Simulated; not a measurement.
Data:

TaSe2:
Space group P6₃/mmc (No. 194); a = b = 3.4709 Å, c = 14.3722 Å, α = β = 90.00°, γ = 120.00°

```tsv
atom	site	symmetry	x	y	z
Ta	2c	-6m2	0.3333	0.6667	0.2500
Se	4f	3m.	0.6667	0.3333	0.1334
```

This is the PBE-relaxed structure.

### Question
All from the unnamed program at the PBE level (PAW), unless another level is named. Estimate the electronic character.

### Answer
metallic (no gap).

### Question
Predict the density of states at the Fermi level.

### Answer
0.99 states/eV per atom (mean over ±0.08 eV).

### Question
And the formation energy from the elements (no fitted shifts)?

### Answer
-79 kJ/mol of atoms.

Space group P6_3/mmc. The workflow started from a Materials Project entry (that database holds measured and hypothetical structures alike); the Crystallography Open Database files this formula in space group No. 194, but the cells were not matched. Whether it is the stable phase at ambient conditions was not checked. The PBE relaxation kept the symmetry of its start; whether a distortion lowers the energy is not shown. The workflow began spin-polarised and lost its moments. A crystal of weakly bound layers computed without a dispersion correction: the cell and the soft elastic constants depend strongly on that. The references are the lowest solids computed at this level, not always the standard phases. Spin–orbit coupling is left out wherever it is not named.

Potentials: the earlier of the program's two PAW sets.
